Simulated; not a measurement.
CrF₆ in space group R-3 (No. 148; Cr on 3a, F on 18f) at seven volumes, plane-wave PAW r²SCAN+D4, shape and atoms relaxed at each. One row is withheld.

```tsv
V (Å³/atom)	P (GPa)	gap on the k-mesh (eV)
11.419	1.84	2.10
11.795	1.03	2.11
12.172	0.43	2.12
12.548	0.01	2.14
12.924	-0.32	2.15
13.301	?	?
13.677	-0.76	2.18
```

Problem. Fit the shown pressures and predict the withheld one.

Solution. Third-order Birch–Murnaghan: P = (3/2)B₀(x^(7/2) − x^(5/2))[1 + (3/4)(B′ − 4)(x − 1)] with x = (V₀/V)^(2/3). Least squares on the six rows gives V₀ = 12.545 Å³/atom, B₀ = 13.00 GPa, B′ = 8.93. At V = 13.301, x = 0.9617 and P = -0.58 GPa. The run itself gave -0.57 GPa.

Problem. Do the same for the gap.

Solution. A parabola in y = ln(V/V₀) gives E_g = 2.14 + (0.5)y + (1)y² eV; at y = 0.0585 that is 2.17 eV. The run gave 2.16 eV.

The first step of the workflow began from a Materials Project structure, measured or hypothetical; the Crystallography Open Database copy checked does not list it. Whether it is the stable phase at ambient conditions was not checked. Symmetry was held in the r²SCAN+D4 relaxation; whether a distortion lowers the energy is not shown. The run is not spin-polarised. No Hubbard U is applied.

Potentials: the later of the program's two PAW sets.
